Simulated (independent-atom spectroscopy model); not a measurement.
# X-ray reflectivity of Hf / GaAs

Simulated: specular X-ray reflectivity by Parratt recursion with Névot-Croce roughness and Henke factors; no beam divergence or background; θ is the grazing angle of incidence, not 2θ. Photon energy 10000 eV; layers from the top.

```tsv
layer	density (g/cm³)	thickness (nm)	roughness of its top (nm)
Hf	13.02	9.1	0.69
GaAs	5.32	substrate	0.68
```

```
θ (°)  log₁₀ R
  0.1    -0.04
 0.15    -0.07
  0.2    -0.10
 0.25    -0.16
  0.3    -0.26
 0.35    -0.43
  0.4    -0.72
 0.45    -1.20
  0.5    -1.89
 0.55    -2.30
  0.6    -2.10
 0.65    -2.07
  0.7    -2.21
 0.75    -2.50
  0.8    -2.97
 0.85    -3.57
  0.9    -3.56
 0.95    -3.32
    1    -3.26
 1.05    -3.35
  1.1    -3.59
 1.15    -4.00
  1.2    -4.59
 1.25    -4.85
  1.3    -4.54
 1.35    -4.40
  1.4    -4.43
 1.45    -4.60
  1.5    -4.91
 1.55    -5.42
  1.6    -6.04
 1.65    -5.90
  1.7    -5.64
 1.75    -5.58
  1.8    -5.68
 1.85    -5.91
  1.9    -6.31
 1.95    -6.92
    2    -7.41
 2.05    -7.08
  2.1    -6.89
 2.15    -6.90
  2.2    -7.06
 2.25    -7.36
  2.3    -7.83
 2.35    -8.55
  2.4    -8.78
 2.45    -8.42
  2.5    -8.31
 2.55    -8.38
```

The reflectivity stays below one half from 0.35° on. Away from its ends the grid shows 6 minima deeper than 0.02 in log₁₀ R, and log₁₀ R is -8.4 at 2.55°.
